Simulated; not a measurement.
Kick test of a cell of NdSbO4

The cell was found from a structure generator's guess, not taken from experiment.

Method: DFT PBE, scalar-relativistic, plane waves, PAW, and for the lanthanide a 4f-in-core norm-conserving potential. Plane waves to 660 eV, a k mesh through Γ of 10×10×10 on the computed 6-atom cell and Gaussian smearing (0.02 eV); no spin polarisation.

The cell below (6 atoms, space group I-4m2 (No. 119)) is relaxed within its symmetry.

```
Nd Sb O
1.0
    -2.04185    2.04185    5.88256
     2.04185   -2.04185    5.88256
     2.04185    2.04185   -5.88256
Nd Sb O
1 1 4
Direct
  0.75000 0.25000 0.50000
  0.00000 0.00000 0.00000
  0.53205 0.03205 0.50000
  0.96795 0.46795 0.50000
  0.16796 0.16796 0.00000
  0.83204 0.83204 0.00000
```

For the test a repeat of it with 12 atoms (edges 4.08, 6.55, 8.17 Å) was strained at random (σ = 1.5 % a component), the atoms were moved at random (σ = 0.10 Å), and all was relaxed again on a coarse 4×4×2 mesh (in the run’s order of axes) with 0.10 eV smearing, with no symmetry imposed.

Spin–orbit coupling, which can matter for Sb, is left out.

Task: What happens?

Result: It returns, within 1 meV/atom of the unmoved cell on that mesh and with the same symmetry when read at 0.1 Å (Cm at 0.01 Å, so small strains and shifts remain). So it is stable against the distortions that fit this cell and that this random move excites. Modes that don't fit the cell aren't tested.

The lanthanide is trivalent by construction, without f bands, f moments or other valences.

Wall time of the runs, where recorded: PBE single point (12 atoms), 34 s; PBE cell relaxation (2 runs, 6 to 12 atoms), 3.3 to 5.1 min each. They ran on one thread of Arm Neoverse V2. Launch command: `dft run input.yaml --threads 1 --pin off --max-ram 2816MiB --backend cpu --events-out ev --progress --plain --runs-dir out`. Each time covers all that its run computed. The hosts were shared, so the times are rough. The program was a development build.
